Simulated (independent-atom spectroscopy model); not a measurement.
# X-ray reflectivity of MgF₂ / GaAs

Calculated: specular X-ray reflectivity by Parratt recursion with Névot-Croce roughness and Henke factors; no beam divergence or background; θ is the grazing angle of incidence, not 2θ. Photon energy 8047.8 eV; layers from the top.

```
layer  density (g/cm³)  thickness (nm)  roughness of its top (nm)
 MgF₂             2.71            49.9                       0.46
 GaAs             5.32       substrate                       0.36
```

```
θ (°)  log₁₀ R
 0.07     0.00
 0.09     0.00
 0.11     0.00
 0.13    -0.01
 0.15    -0.01
 0.17    -0.01
 0.19    -0.01
 0.21    -0.02
 0.23    -0.03
 0.25    -0.44
 0.27    -0.14
 0.29    -0.18
 0.31    -0.37
 0.33    -1.41
 0.35    -0.96
 0.37    -1.31
 0.39    -3.67
 0.41    -1.62
 0.43    -1.55
 0.45    -2.20
 0.47    -2.86
 0.49    -1.94
 0.51    -1.98
 0.53    -2.74
 0.55    -3.02
 0.57    -2.26
 0.59    -2.30
 0.61    -3.01
 0.63    -3.40
 0.65    -2.57
 0.67    -2.55
 0.69    -3.13
 0.71    -3.94
 0.73    -2.87
 0.75    -2.76
 0.77    -3.19
 0.79    -4.72
 0.81    -3.20
 0.83    -2.96
 0.85    -3.25
 0.87    -4.64
 0.89    -3.58
 0.91    -3.18
 0.93    -3.32
 0.95    -4.20
 0.97    -4.07
 0.99    -3.41
 1.01    -3.41
 1.03    -3.98
 1.05    -4.81
```

The reflectivity stays below one half from 0.31° on. Away from its ends the grid shows 10 minima deeper than 0.02 in log₁₀ R, and log₁₀ R is -4.8 at 1.05°.
